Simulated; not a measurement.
AlB2 in space group P6/mmm (No. 191; Al on 1a, B on 2d), a = 2.9950 Å, b = 2.9950 Å, c = 3.2611 Å, α = 90.00°, β = 90.00°, γ = 120.00°.

This is the r²SCAN-relaxed structure.

Task: All from r²SCAN in a plane-wave PAW code, unless another level is named. Estimate the Debye temperature from the elastic constants.

Result: 1020 K.

Task: Next, the highest zone-centre frequency?

Result: 987 cm⁻¹.

Symmetry was held in the r²SCAN relaxation. As this level gives no gap, shear constants depend on the k-mesh and smearing (Fermi–Dirac, 0.1 eV here). As this level gives no gap, phonon frequencies hold no LO–TO term and depend on the k-mesh and smearing (Fermi–Dirac, 0.1 eV here). On the denser mesh and wider smearing of the elastic run this cell carries a stress of 0.8 GPa.

Potentials: the earlier of the program's two PAW sets. The files were generated under PBE; for other functionals the program regenerates the frozen cores, and for LDA and PBEsol the local potential too.
